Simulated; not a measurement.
Ti2CN:
```
CELL_PARAMETERS angstrom
      1.51195     0.87293     4.94962
     -1.51195     0.87293     4.94962
      0.00000    -1.74585     4.94962
ATOMIC_POSITIONS crystal
  Ti 0.74925 0.74925 0.74925
  Ti 0.25075 0.25075 0.25075
  C  0.00000 0.00000 0.00000
  N  0.50000 0.50000 0.50000
```

Relaxed with r²SCAN. Special points in fractions of this cell's reciprocal vectors: Γ (0.000, 0.000, 0.000); T (0.500, 0.500, 0.500); H2 (0.813, 0.187, 0.500); H0 (0.500, -0.187, 0.187); L (0.500, 0.000, 0.000); S0 (0.344, -0.344, 0.000); S2 (0.656, 0.000, 0.344); F (0.500, 0.000, 0.500).

Question: List the band energies nearest the Fermi level at these points for r²SCAN (plane waves, PAW).

Answer: In eV from the Fermi level; about four levels below and three above (degenerate sets whole), none deeper than 8.9 eV; points with the same levels are listed once.

| k | below | above |
|---|---|---|
| Γ | -0.45 -0.45 -0.13 -0.11 -0.11 | 0.94 0.94 2.22 2.22 |
| T | -4.14 -4.14 -2.73 -2.73 | 0.90 0.90 1.08 1.08 |
| H2 | -5.19 -4.34 -4.18 -3.48 | 0.97 1.27 2.21 |
| L | -5.12 -4.43 -3.98 -2.89 | 0.06 0.70 2.48 |
| S0 | -5.15 -4.43 -4.18 -3.51 | 0.99 1.67 1.86 |
| F | -4.36 -2.53 -1.99 -1.82 | 1.99 2.20 2.22 |

Space group R-3m. The workflow started from a Materials Project entry (that database holds measured and hypothetical structures alike); the Crystallography Open Database copy checked does not list it. Its standing as an ambient phase is unchecked. The cell was relaxed with r²SCAN under the symmetry of its start; whether a distortion lowers the energy is not shown. No spin polarisation was allowed. With an odd number of electrons in the cell and no spin polarisation, the count alone makes it a metal.

Potentials: the earlier of the program's two PAW sets. The files were generated under PBE; for other functionals the program regenerates the frozen cores, and for LDA and PBEsol the local potential too.
